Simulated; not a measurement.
CrWO4:
```
CrWO4
1.0
    3.22890    -3.35323     0.00000
    3.22890     3.35323     0.00000
    0.00000     0.00000     2.91219
Cr W O
1 1 4
Direct
  0.50000   0.50000   0.50000
  0.00000   0.00000   0.00000
  0.79505   0.20495   0.50000
  0.20495   0.79505   0.50000
  0.70521   0.70521   0.00000
  0.29479   0.29479   0.00000
```
The run started spin-polarised and ended ferromagnetic.

Relaxed with r²SCAN. Special points in fractions of this cell's reciprocal vectors: Γ (0.000, 0.000, 0.000); Y (-0.500, 0.500, 0.000); C0 (-0.482, 0.518, 0.000); Σ0 (0.482, 0.482, 0.000); Z (0.000, 0.000, 0.500); A0 (0.482, 0.482, 0.500); E0 (-0.482, 0.518, 0.500); T (-0.500, 0.500, 0.500); S (0.000, 0.500, 0.000); R (0.000, 0.500, 0.500).

Problem. List the band energies nearest the Fermi level at these points for DFT-r²SCAN with PAW potentials.

Solution. In eV from the Fermi level; about four levels below and three above (degenerate sets whole), none deeper than 8.9 eV; points with the same levels are listed once.

| k | below | above |
|---|---|---|
| Γ ↑ | -2.28 -2.04 -1.79 -0.32 | 1.60 2.28 3.53 |
| Y ↑ | -2.26 -1.85 -0.87 -0.29 | 2.18 2.32 3.53 |
| C0 ↑ | -2.26 -1.85 -0.87 -0.28 | 2.18 2.31 3.52 |
| Z ↑ | -4.33 -1.76 -1.72 -1.09 | 1.14 1.39 1.76 |
| A0 ↑ | -3.49 -2.02 -1.73 -1.59 | 0.53 0.60 1.83 |
| T ↑ | -3.48 -2.02 -1.73 -1.58 | 0.53 0.60 1.83 |
| S ↑ | -2.24 -1.80 -1.28 -0.95 | 1.17 1.79 2.29 |
| R ↑ | -3.84 -2.47 -2.36 -1.71 | 0.62 1.23 1.65 |
| Γ ↓ | -3.38 -3.38 -2.63 -1.39 | 0.43 1.04 1.29 |
| Y ↓ | -4.18 -4.13 -4.06 -1.42 | 0.47 1.21 2.27 |
| C0 ↓ | -4.15 -4.15 -4.07 -1.42 | 0.48 1.22 2.27 |
| Z ↓ | -5.34 -5.02 -4.24 -4.08 | 1.38 1.65 2.01 |
| A0 ↓ | -4.63 -3.99 -3.45 -3.41 | 0.82 0.86 2.05 |
| T ↓ | -4.63 -3.99 -3.45 -3.41 | 0.84 0.86 2.05 |
| S ↓ | -4.30 -3.54 -3.36 -0.79 | 1.52 1.79 2.04 |
| R ↓ | -5.12 -4.54 -3.99 -3.75 | 0.20 0.37 2.02 |

Space group Cmmm. The workflow started from a Materials Project entry (that database holds measured and hypothetical structures alike); the Crystallography Open Database copy checked does not list it. Whether it is the stable phase at ambient conditions was not checked. The cell was relaxed with r²SCAN under the symmetry of its start; whether a distortion lowers the energy is not shown. Spin order of the final state: ferromagnetic, the only order run, not a proven ground state. Other orbital occupations within this spin state were not tried. No Hubbard U is applied. For itinerant 3d metals, meta-GGAs of the SCAN family and hybrids are commonly reported to give too large moments. The compound may be a true metal, but semilocal functionals without U, or a wrong spin order, can also close a gap. Spin–orbit coupling is left out wherever it is not named.

Potentials: the later of the program's two PAW sets.
